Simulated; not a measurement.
Question: Each is relaxed and computed with plane-wave PAW PBE. Which is the only metal?
A) TlBr, P-6m2 (Tl on 1a, Br on 1f)
B) GeS, wurtzite
C) KCdCO3F, P-6m2 (Pearson symbol hP7)
D) HfGe, P-6m2 (Hf on 1a, Ge on 1f)

Answer: D, HfGe, P-6m2 (Hf on 1a, Ge on 1f). HfGe: metal; GeS: gap 1.00 eV (indirect); TlBr: gap 2.30 eV (direct); KCdCO3F: gap 1.78 eV. Constructed cells (a structure type filled with these elements, in neither database checked): HfGe, P-6m2 (Hf on 1a, Ge on 1f); GeS, wurtzite; TlBr, P-6m2 (Tl on 1a, Br on 1f). Standing as an ambient phase not checked: KCdCO3F, P-6m2 (Pearson symbol hP7). Unstable at this level: KCdCO3F, P-6m2 (Pearson symbol hP7). All cells were relaxed under the symmetry of their starts (and spin orders); stability against distortions was not tested throughout. Rows with no word on spin ran without spin polarisation. Scalar-relativistic: spin–orbit coupling is off unless named, which matters more the heavier the elements.

Potentials: the later of the program's two PAW sets.
